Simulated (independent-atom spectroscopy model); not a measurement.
# X-ray reflectivity of Cr / SiC

Model calculation of the specular X-ray reflectivity by Parratt recursion with Névot-Croce roughness and Henke factors; no beam divergence or background; θ is the grazing angle of incidence, not 2θ. Photon energy 8047.8 eV; layers from the top.

```
layer  density (g/cm³)  thickness (nm)  roughness of its top (nm)
   Cr             6.73            8.62                       0.88
  SiC             3.21       substrate                       0.57
```

(θ (°), log₁₀ R): (0.100, -0.03), (0.150, -0.04), (0.200, -0.06), (0.250, -0.10), (0.300, -0.25), (0.350, -0.42), (0.400, -0.65), (0.450, -0.96), (0.500, -1.36), (0.550, -1.88), (0.600, -2.55), (0.650, -2.91), (0.700, -2.66), (0.750, -2.53), (0.800, -2.53), (0.850, -2.63), (0.900, -2.83), (0.950, -3.12), (1.000, -3.55), (1.050, -4.25), (1.100, -5.12), (1.150, -4.36), (1.200, -4.03), (1.250, -3.92), (1.300, -3.93), (1.350, -4.04), (1.400, -4.24), (1.450, -4.55), (1.500, -5.00), (1.550, -5.72), (1.600, -6.05), (1.650, -5.51), (1.700, -5.26), (1.750, -5.18), (1.800, -5.21), (1.850, -5.31), (1.900, -5.49), (1.950, -5.74), (2.000, -6.04), (2.050, -6.32)

The reflectivity stays below one half from 0.35° on. Away from its ends the grid shows 3 minima deeper than 0.02 in log₁₀ R, and log₁₀ R is -6.3 at 2.05°.
